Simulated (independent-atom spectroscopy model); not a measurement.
Angle-resolved photoemission from 3.1 nm Cu on GaN

Simulated: angle-resolved photoelectron peak ratio of a uniform film on a substrate, with effective attenuation lengths from TPP-2M inelastic mean free paths (nominal band gaps) corrected for elastic scattering by the single-scattering albedo, Dirac-Hartree-Slater cross sections, magic-angle geometry in the dipole approximation. Angles are from the surface normal. Film Cu (8.5 g/cm³) on GaN (6.15 g/cm³), photon energy 1253.6 eV, peaks Cu 2p3/2 (film) and Ga 3p3/2 (substrate).

Attenuation lengths: 0.514 nm for the film peak in the film, 1.41 nm for the substrate peak in the film and 1.76 nm in the substrate.

The ratio is R = R∞·[1 − exp(−d/(L_f cos θ))]/exp(−d/(L_s cos θ)), with L_f and L_s the first two lengths and R∞ = 4.391 the ratio of the bulk signals, which holds the third.

```
emission angle (°)  film/substrate ratio
                 0                  39.7
                10                  41.1
                20                  45.8
                30                  55.9
                40                  78.0
                45                  99.2
                50                   136
                55                   205
```
